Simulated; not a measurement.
A starting guess for ZrGeS:

```xyz
6
Lattice="3.6260 0.0000 0.0000 0.0000 3.6260 0.0000 0.0000 0.0000 8.0190" Properties=species:S:1:pos:R:3 pbc="T T T"
Zr     0.0000     1.8130     2.2132
Zr     1.8130     0.0000     5.8058
S      0.0000     1.8130     4.9878
S      1.8130     0.0000     3.0312
Ge     0.0000     0.0000     0.0000
Ge     1.8130     1.8130     0.0000
```

Question: What pressure and largest force component does the unnamed program at the r²SCAN level (PAW) find here?

Answer: 1.8 GPa and 0.13 eV/Å.

Question: Cell and atoms are relaxed under the start's symmetry. What changes?

Answer: The volume grows by 1.4 % and the energy changes by -2 meV/atom; space group P4/nmm. Structure at the end of this first relaxation, on a coarse k-mesh:
```xyz
6
Lattice="3.6405 0.0000 0.0000 0.0000 3.6405 0.0000 0.0000 0.0000 8.0667" Properties=species:S:1:pos:R:3 pbc="T T T"
Zr     0.0000     1.8202     2.2170
Zr     1.8202     0.0000     5.8497
S      0.0000     1.8202     5.0103
S      1.8202     0.0000     3.0564
Ge     0.0000     0.0000     0.0000
Ge     1.8202     1.8202     0.0000
```

The workflow started from an entry of the Crystallography Open Database (COD). Whether it is the stable phase at ambient conditions was not checked. Symmetry was held in the r²SCAN relaxation; its stability against distortions is not shown here. The run is not spin-polarised.

Potentials: the later of the program's two PAW sets.
